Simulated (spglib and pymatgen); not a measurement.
WS₂: one structure

Data:

```yaml
crystal:
  lattice:
    - [3.18312, 0.00000, 0.00000]
    - [-1.59156, 2.75666, 0.00000]
    - [0.00000, 0.00000, 35.18056]
  atoms:
    - { symbol: W, position: [0.66667, 0.33333, 0.40768] }
    - { symbol: W, position: [0.33333, 0.66667, 0.59232] }
    - { symbol: W, position: [0.66667, 0.33333, 0.77660] }
    - { symbol: W, position: [0.33333, 0.66667, 0.22340] }
    - { symbol: S, position: [0.66667, 0.33333, 0.17885] }
    - { symbol: S, position: [0.33333, 0.66667, 0.82115] }
    - { symbol: S, position: [0.66667, 0.33333, 0.54798] }
    - { symbol: S, position: [0.33333, 0.66667, 0.45202] }
    - { symbol: S, position: [0.33333, 0.66667, 0.36338] }
    - { symbol: S, position: [0.66667, 0.33333, 0.63662] }
    - { symbol: S, position: [0.33333, 0.66667, 0.73226] }
    - { symbol: S, position: [0.66667, 0.33333, 0.26774] }
```

Question: What is the symmetry of this crystal? Give space group, standard cell and sites.

Answer: Trigonal, point group -3m, Pearson symbol hP12; the primitive cell holds 12 atoms. Sites, in one of the equivalent choices of origin:

Space group P-3m1 (No. 164); a = 3.1831 Å, b = 3.1831 Å, c = 35.1806 Å, α = 90.00°, β = 90.00°, γ = 120.00°

| atom | site | symmetry | x | y | z |
|---|---|---|---|---|---|
| W | 2d | 3m. | 0.6667 | 0.3333 | 0.4077 |
| W | 2d | 3m. | 0.3333 | 0.6667 | 0.2234 |
| S | 2d | 3m. | 0.6667 | 0.3333 | 0.1788 |
| S | 2d | 3m. | 0.3333 | 0.6667 | 0.4520 |
| S | 2d | 3m. | 0.3333 | 0.6667 | 0.3634 |
| S | 2d | 3m. | 0.6667 | 0.3333 | 0.2677 |

The structure is the DFT-relaxed one (GGA, GGA+U or r2SCAN) of Materials Project entry mp-1028441. (spglib and pymatgen; tolerance 0.01 Å.)
